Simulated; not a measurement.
# RbAcTe2 in the NaFeO2-type structure

The computed numbers are results of PBEsol, scalar-relativistic (no spin polarisation) in a plane-wave PAW code at 600 eV, Γ-centred 6×6×6 mesh, 0.05 eV Gaussian smearing; PAW files: the program's generated set soft_2.

```xyz
4
Lattice="2.4020 1.3868 8.4124 -2.4020 1.3868 8.4124 0.0000 -2.7736 8.4124" Properties=species:S:1:pos:R:3 pbc="T T T"
Rb    0.0000    0.0000   12.6187
Ac    0.0000    0.0000    0.0000
Te    0.0000    0.0000    6.6025
Te    0.0000    0.0000   18.6348
```

The cell came from substitution into a structure type; whether the compound takes it is for experiment to say.

The cell above was scaled in volume, and shape and atoms were relaxed at each volume within its symmetry. Energies are counted from the cell above.

Cell and atoms are those of this level's equilibrium.

```json
{"V (Å³/atom)": "40.352", "ΔE (meV/atom)": "5.82", "P from the stress (GPa)": "1.14"}
{"V (Å³/atom)": "41.192", "ΔE (meV/atom)": "1.44", "P from the stress (GPa)": "0.55"}
{"V (Å³/atom)": "42.033", "ΔE (meV/atom)": "0.00", "P from the stress (GPa)": "0.00"}
{"V (Å³/atom)": "42.874", "ΔE (meV/atom)": "1.17", "P from the stress (GPa)": "-0.46"}
{"V (Å³/atom)": "43.714", "ΔE (meV/atom)": "4.65", "P from the stress (GPa)": "-0.87"}
```

Task: Do the energies and the pressures agree? Compare −ΔE/ΔV between neighbouring points (1 meV/Å³ = 0.1602 GPa) with the mean of their pressures.

Result: 
```
interval (Å³/atom)  −ΔE/ΔV (GPa)  mean P (GPa)
    40.35 to 41.19           0.8           0.8
    41.19 to 42.03           0.3           0.3
    42.03 to 42.87          -0.2          -0.2
    42.87 to 43.71          -0.7          -0.7
```
They differ by 0.01 GPa at most.

Task: What do the two routes give for V0, B0 and B0′?

Result: A third-order Birch–Murnaghan fit of the energies: V0 = 42.06 Å³/atom, B0 = 25 GPa, B0′ = 4.9. A polynomial of P in ln V, with B = −dP/d ln V at P = 0: V0 = 42.05 Å³/atom, B0 = 25 GPa, B0′ = 5.3.

B0·V0 = 24.7 GPa × 42.06 Å³ = 6.50 eV/atom sets the scale: near the minimum ΔE ≈ ½ B0 V0 x², with x = V/V0 − 1, and a pressure of 0.25 GPa squeezes the volume by about 1 %. At the ends of the curve: x = −4.1 % predicts 5.4 meV/atom and the run gives 5.8; x = +3.9 % predicts 5.0 meV/atom and the run gives 4.7. Compression costs more and expansion less than the parabola says, since the crystal stiffens as it shrinks; B0′ measures that.

 Scalar-relativistic only: spin–orbit splittings of the heavy atoms' levels are missing.

Wall-clock times with 4 atoms in the input, where recorded: PBEsol fixed-volume relaxation (4 runs), 42 to 49 s each; PBEsol single point, 54 s. They ran on 4 threads of Arm Neoverse N1. Launch command: `dft run input.yaml --threads 4 --pin off --max-ram 4096MiB --backend cpu --events-out ev --progress --plain --runs-dir out`. The times give a sense of scale, and aren't a controlled comparison. The hosts were shared, so the times are rough. The program was a development build.
